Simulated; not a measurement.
LiNbO₃ in space group R3c (No. 161; Li on 6a, Nb on 6a, O on 18b) under volume change, PBE (plane waves, PAW), shape and atoms relaxed at each volume.

```
V (Å³/atom)  E − E(relaxed) (meV/atom)  P (GPa)  gap on the k-mesh (eV)
-----------  -------------------------  -------  ----------------------
9.915                             34.7    12.39                    3.63
10.242                            14.5     7.56                    3.60
10.569                             3.4     3.43                    3.57
10.896                             0.0     0.01                    3.56
11.223                             2.9    -2.74                    3.53
11.550                            10.8    -4.86                    3.52
11.876                            22.2    -6.21                    3.51
```

Q: What does a third-order Birch–Murnaghan fit give for V₀, B₀ and B′?

A: V₀ = 10.90 Å³/atom, B₀ = 97.9 GPa, B′ = 6.4.

Q: How does the gap respond to pressure near equilibrium?

A: dE_g/d ln V ≈ -0.7 eV, so dE_g/dP = −(dE_g/d ln V)/B₀ ≈ 6.7 meV/GPa (for the gap sampled on this mesh).

Symmetry was held in the PBE relaxation. The run is not spin-polarised. Scalar-relativistic: spin–orbit coupling is off unless named, which matters more the heavier the elements.

Potentials: the later of the program's two PAW sets.
